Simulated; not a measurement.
The start is a randomly generated symmetric cell of ZnCu (space group No. 139). The cell and all atomic positions are relaxed at zero pressure with PBE (plane waves to 420 eV, PAW, scalar-relativistic). The first steps use a coarse 16×16×16 k-mesh.

Initial structure:
```
CELL_PARAMETERS angstrom
     -1.37396     1.37396     3.55782
      1.37396    -1.37396     3.55782
      1.37396     1.37396    -3.55782
ATOMIC_POSITIONS crystal
  Cu 0.00000 0.00000 0.00000
  Zn 0.50000 0.50000 0.00000
```

Q: What pressure does the first self-consistent step give?

A: +105 GPa (positive: the cell is compressed).

Q: How much energy is released per atom?

A: 2.35 eV/atom.

Q: How does the volume per atom move from start to end?

A: +14.4 %, from 13.43 to 15.37 Å³/atom.

Q: How do the shortest distances between atoms change?

A: The closest pairs of elements (up to four, under 3.6 Å), start → end: Cu–Zn 1.94 → 2.49 Å; Cu–Cu 2.75 → 3.52 Å; Zn–Zn 2.75 → 3.52 Å.

Final values are on a 16×16×16 k-mesh of the relaxed cell. No spin polarisation in the result.

The run could not lose the symmetry of its start, so the end can be a saddle point.

All atoms sit on sites fixed by symmetry, so only the cell could relax.

The relaxed structure here is a generated cell of ZnCu: the first start was made by a random draw of sites in a space group, and the end was not matched to a known phase here, so it may be hypothetical. Known forms of ZnCu include space group No. 221.
